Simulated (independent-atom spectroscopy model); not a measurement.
**Electron backscattering and penetration of NdPIr**

Material: NdPIr, density 10.199 g/cm³ (from a DFT-relaxed cell). Monte Carlo simulation with 6000 electron tracks, free-atom Dirac elastic cross sections and the Joy-Luo stopping power; no straggling, secondaries or channelling.

Input settings:

```yaml
task: "sem"
elements: ["Nd", "P", "Ir"]
counts: [1, 1, 1]
density: 10.199   # g/cm^3
beam_energy: [2, 20, 30]   # keV
tilt: 45   # deg
```

Beam tilt 45° from the normal.

| beam (keV) | backscatter coefficient | mean exit energy / beam energy | depth holding 99 % of tracks (nm) | median deposition depth (nm) | radius holding 90 % of exits (nm) |
| --- | --- | --- | --- | --- | --- |
| 2 | 0.48 | 0.72 | 33 | 7.8 | 17 |
| 20 | 0.55 | 0.79 | 900 | 240 | 500 |
| 30 | 0.55 | 0.80 | 1700 | 470 | 940 |

Run: 1.5 s of CPU time on 1 thread of Intel(R) Xeon(R) Processor @ 2.60GHz (shared host), peak memory 0.87 GiB.
